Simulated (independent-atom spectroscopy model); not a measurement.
## X-ray reflectivity of WSe₂ / InP / SiO₂

Simulated: specular X-ray reflectivity by Parratt recursion with Névot-Croce roughness and Henke factors; no beam divergence or background; θ is the grazing angle of incidence, not 2θ. Photon energy 6930.3 eV; layers from the top.

| layer | density (g/cm³) | thickness (nm) | roughness of its top (nm) |
| --- | --- | --- | --- |
| WSe₂ | 9.15 | 43.7 | 0.13 |
| InP | 4.81 | 14.2 | 0.54 |
| SiO₂ | 2.2 | substrate | 0.36 |

(θ (°), log₁₀ R): (0.070, -0.01), (0.090, -0.01), (0.110, -0.02), (0.130, -0.02), (0.150, -0.02), (0.170, -0.03), (0.190, -0.03), (0.210, -0.03), (0.230, -0.04), (0.250, -0.04), (0.270, -0.05), (0.290, -0.05), (0.310, -0.06), (0.330, -0.07), (0.350, -0.08), (0.370, -0.09), (0.390, -0.11), (0.410, -0.13), (0.430, -0.18), (0.450, -0.28), (0.470, -0.50), (0.490, -0.63), (0.510, -0.94), (0.530, -0.91), (0.550, -1.03), (0.570, -1.36), (0.590, -1.28), (0.610, -1.28), (0.630, -1.47), (0.650, -1.65), (0.670, -1.69), (0.690, -1.61), (0.710, -1.62), (0.730, -1.86), (0.750, -2.16), (0.770, -1.89), (0.790, -1.75), (0.810, -1.95), (0.830, -2.42), (0.850, -2.26), (0.870, -2.01), (0.890, -2.07), (0.910, -2.35), (0.930, -2.50), (0.950, -2.41), (0.970, -2.37), (0.990, -2.37), (1.010, -2.39), (1.030, -2.55), (1.050, -2.82), (1.070, -2.69), (1.090, -2.44), (1.110, -2.44), (1.130, -2.76), (1.150, -3.17), (1.170, -2.78), (1.190, -2.57), (1.210, -2.66), (1.230, -2.98), (1.250, -3.13)

The reflectivity stays below one half from 0.47° on. Away from its ends the grid shows 8 minima deeper than 0.02 in log₁₀ R, and log₁₀ R is -3.1 at 1.25°.
